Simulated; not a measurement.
Values for one crystal, relaxed and computed with DFT-r²SCAN with PAW potentials; other levels are named.

Volume per atom: 16.70 Å³
Band gap: 7.29 eV (smallest direct gap 7.29 eV)
Hole effective mass: 0.61, 1.9, 21 mₑ (principal values)
Formation energy from the elements (no fitted shifts): -2.02 eV/atom
Dynamical stability on the path: stable (no imaginary branch)
Electronic dielectric constant ε∞ (DFPT): 2.83
Highest zone-centre frequency (without LO–TO term): 192 cm⁻¹

Problem. Which of these materials gives this?
A) LiCl, rock salt
B) YN, rock salt
C) BeS, rock salt
D) MgS, rock salt

Solution. A, LiCl, rock salt

Space group Fm-3m (rock salt). The r²SCAN relaxation kept the symmetry of its start. The references are the lowest solids computed at this level, not always the standard phases (solids in place of the gases).

Potentials: the earlier of the program's two PAW sets. The files were generated under PBE; for other functionals the program regenerates the frozen cores, and for LDA and PBEsol the local potential too.
